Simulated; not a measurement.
zincblende-structured CmSb

Method: PBE, scalar-relativistic; collinear spin; PAW, 420 eV, 10×10×10 k-mesh, Gaussian smearing of 0.05 eV; PAW files: the program's generated set soft_2.

```xyz
2
Lattice="0.0000 3.5433 3.5433 3.5433 0.0000 3.5433 3.5433 3.5433 0.0000" Properties=species:S:1:pos:R:3 pbc="T T T"
Cm    0.0000    0.0000    0.0000
Sb    1.7716    1.7716    1.7716
```

This is a trial structure: such lanthanide and actinide compounds mostly take the rock-salt structure.

Magnetic state: ferromagnetic, site spin moments Cm 6.77 μB.

Path: Γ–X–U | K–Γ–L–W–X, with Γ = (0.000, 0.000, 0.000), X = (-0.500, -0.500, 0.000), U = (-0.375, -0.375, 0.250), K = (-0.375, 0.000, 0.375), L = (0.000, 0.000, 0.500), W = (-0.500, -0.250, 0.250) in reciprocal vectors of the calculation's cell.

Levels between -5 and 3 eV from the Fermi level at the path's named points:
| point | spin | below E_F (eV) | above E_F (eV) |
| --- | --- | --- | --- |
| Γ | up | -3.21 -3.21 -3.21 -3.16 -3.12 -3.12 -3.12 -1.29 -1.29 -1.29 | 1.66 2.09 2.09 |
| Γ | down | -1.15 -1.15 -1.15 | 0.44 0.79 0.79 0.79 0.84 0.84 0.84 2.39 |
| X | up | -3.39 -3.19 -3.19 -3.16 -3.13 -3.13 -3.09 -2.60 -0.45 -0.45 | 0.77 1.56 2.85 |
| X | down | -2.60 -0.54 -0.54 | 0.68 0.74 0.74 0.76 0.80 1.02 1.02 1.37 2.35 |
| U and K | up | -3.37 -3.19 -3.16 -3.15 -3.13 -3.12 -3.09 -2.27 -1.22 -0.60 | 0.86 2.18 2.31 |
| U and K | down | -2.26 -1.12 -0.64 | 0.69 0.72 0.72 0.76 0.80 0.87 1.00 1.60 3.00 |
| L | up | -3.23 -3.21 -3.21 -3.13 -3.13 -3.13 -3.11 -2.36 -1.00 -1.00 | 1.93 2.43 2.43 |
| L | down | -2.19 -0.90 -0.90 | 0.65 0.73 0.73 0.73 0.80 0.87 0.87 2.77 |
| W | up | -3.38 -3.20 -3.15 -3.15 -3.13 -3.13 -3.09 -2.00 -1.67 -0.46 | 0.76 2.05 2.48 |
| W | down | -2.08 -1.45 -0.55 | 0.68 0.72 0.73 0.74 0.80 0.94 0.95 1.48 |

Q: By these bands, is it a metal or an insulator, and if it has a gap, where are the band edges on this path?

A: An insulator with a gap of 0.88 eV on the path, the valence band topping at X and the conduction band bottoming at Γ; the smallest direct gap is 1.13 eV.

Formal charges Cm³⁺, Sb³⁻ leave Cm³⁺ with an open 5f⁷ shell. A part-filled shell gives a gap only if something splits it: here on each such atom exchange fills one spin channel and leaves the other empty, so the half-filled shell acts almost as a closed one, and the gap is 0.88 eV.

Within 0.6 eV of the edges the projected states are 65 % Sb 5p at the top of the valence band and 93 % Cm 5f at the bottom of the conduction band. Without a U the empty f levels lie too low, so this edge is partly the functional's doing; with a U it could pass to the Cm d band and the gap widen.

Semilocal functionals without a U place occupied f levels too high and empty ones too low, so gaps that touch them come out too small. These numbers lack spin–orbit coupling. Site moments are of spin, integrated over atomic spheres.

The run behind this (2 atoms in its input, 3 SCF iterations) needed 1.7 min (wall time) on 2 threads (processor not recorded). The command was `dft run input.yaml --threads 2 --pin off --max-ram 2662MiB --backend cpu --events-out ev --progress --plain --runs-dir out`. The program was a development build.
